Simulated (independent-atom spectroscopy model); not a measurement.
# Neutron scattering length density of CoSi

Material: CoSi, density 6.613 g/cm³ (from a cell in the Crystallography Open Database). Calculated from tabulated bound coherent scattering lengths (real part) and cross sections, with absorption scaled as 1/v; nuclear scattering only.

Wavelength 2.36 Å.

| Quantity | Value |
| --- | --- |
| Scattering length density | 3.04 × 10⁻⁶ Å⁻² |
| Critical q | 0.0124 Å⁻¹ |
| Absorption coefficient | 2.24 cm⁻¹ |
| Incoherent coefficient | 0.220 cm⁻¹ |
| N × coherent cross section (no crystal structure) | 0.135 cm⁻¹ |
| 1/e length, absorption and incoherent | 4.06 mm |
| X-ray scattering length density at Cu Kα (rₑNΣf₁, Henke) | 50.1 × 10⁻⁶ Å⁻² |
